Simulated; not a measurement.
**Question.** Each is relaxed and computed with PBEsol in a plane-wave PAW code. Which is the only one with a gap?
A. MgB2, MoSi2 or CaC2 type
B. NaMgF3, cubic perovskite
C. LuBPd3, cubic perovskite
D. Mg2Si, P4/nmm (Mg on 2a, Mg on 2c, Si on 2c)

**Answer.** B, NaMgF3, cubic perovskite. NaMgF3: gap 5.99 eV (indirect); MgB2: metal; Mg2Si: metal; LuBPd3: metal. Constructed cells (a structure type filled with these elements, in neither database checked): MgB2, MoSi2 or CaC2 type. Not the usual ambient phase: MgB2, MoSi2 or CaC2 type; Mg2Si, P4/nmm (Mg on 2a, Mg on 2c, Si on 2c). Standing as an ambient phase not checked: NaMgF3, cubic perovskite; LuBPd3, cubic perovskite. Unstable at this level: NaMgF3, cubic perovskite; MgB2, MoSi2 or CaC2 type. All cells were relaxed under the symmetry of their starts (and spin orders); stability against distortions was not tested throughout. Rows with no word on spin ran without spin polarisation. Scalar-relativistic: spin–orbit coupling is off unless named, which matters more the heavier the elements.

Potentials: the later of the program's two PAW sets.
